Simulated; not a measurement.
# NaHfO: balancing the decomposition

The calculation used DFT PBE, scalar-relativistic, plane waves, PAW. All cells share a 420 eV cutoff and Γ-centred k meshes spaced at most about 0.3 Å⁻¹ (about 0.25 or finer for metals, 2π included). No spin polarisation.

The zero of energy is the elements' standard structures at the same level (O₂ as a molecule); no fitted shifts are applied.

All energies are static (0 K, no zero-point motion). Spin–orbit coupling, which can matter for Hf, is left out.

A trial structure of NaHfO (reached from: DyZnGa type (P6_3/mmc); relaxed: space group P6_3/mmc (No. 194), a = 3.535 Å, c = 12.555 Å) has a formation energy of -1.234 eV/atom. At its composition the lowest mixture among the elements and 6 reference phases computed alike (others may be missing) consists of these:

```csv
phase,source,ΔE_f (eV/atom)
Na (solid),element,-0.001
Hf (solid),element,-0.001
HfO2 (P2_1/c),COD,-3.461
```

The lowest database cells of Na (-0.001) and Hf (-0.001) lie slightly below the reference, hence the non-zero entries.

**Question.** Write the balanced decomposition and find its energy per atom, per formula unit and per mole of formula units.

**Answer.** Balancing Na, Hf and O gives 2 NaHfO → 2 Na + Hf + HfO2. The left side holds 6 atoms, and the products take 2/6 (Na), 1/6 (Hf) and 3/6 (HfO2) of them. The mixture therefore lies at 2/6 × (-0.001) + 1/6 × (-0.001) + 3/6 × (-3.461) = -1.731 eV/atom. The reaction energy is -1.731 − (-1.234) = -0.497 eV/atom. Times 3 atoms that is -1.491 eV per NaHfO, and times 96.485 it is -144 kJ per mole of NaHfO. Decomposition is downhill, so the trial structure is unstable against this mixture.
